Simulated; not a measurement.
# Two states of MnS

```
Mn S
1.0
     5.16375    2.58187    2.58187
     2.58187    5.16375    2.58187
     2.58187    2.58187    5.16375
Mn S
2 2
Direct
  0.00000 0.00000 0.00000
  0.50000 0.50000 0.50000
  0.25000 0.25000 0.25000
  0.75000 0.75000 0.75000
```

Method: PBE; PAW, plane waves to 420 eV, 6×6×6 Γ-centred mesh, fermi-dirac occupations (width 0.1 eV), atoms fixed.

State A: Mn1 up, Mn2 down (collinear spin). State B: Mn1 up, Mn2 up (collinear spin).

Which state is lower, and how do they differ?

State A is lower by 65.0 meV an atom at zero smearing; in free energy at this smearing B lies +57.4 meV an atom from A.

```json
{"state": "A", "free energy (meV/atom)": "0.0", "largest moment in a small sphere (μB)": "4.12", "net moment (μB/cell)": "0.00", "gap on mesh (eV)": "0.77", "pressure (GPa)": "-1.4", "largest force (eV/Å)": "0.00"}
{"state": "B", "free energy (meV/atom)": "57.4", "largest moment in a small sphere (μB)": "4.12", "net moment (μB/cell)": "9.18", "gap on mesh (eV)": "metal", "pressure (GPa)": "-2.2", "largest force (eV/Å)": "0.00"}
```

Origin: a known structure type with other elements, at an estimated volume, so it need not be a known compound. Caveats: semilocal functionals often miss the gap of such magnets; the k mesh is coarse if the cell is a metal.

Time and hardware: of two timed runs behind this (inputs of 4 atoms), the shorter needed 37 s of wall time and the longer 38 s, on one thread (processor not recorded). The program was a development build.
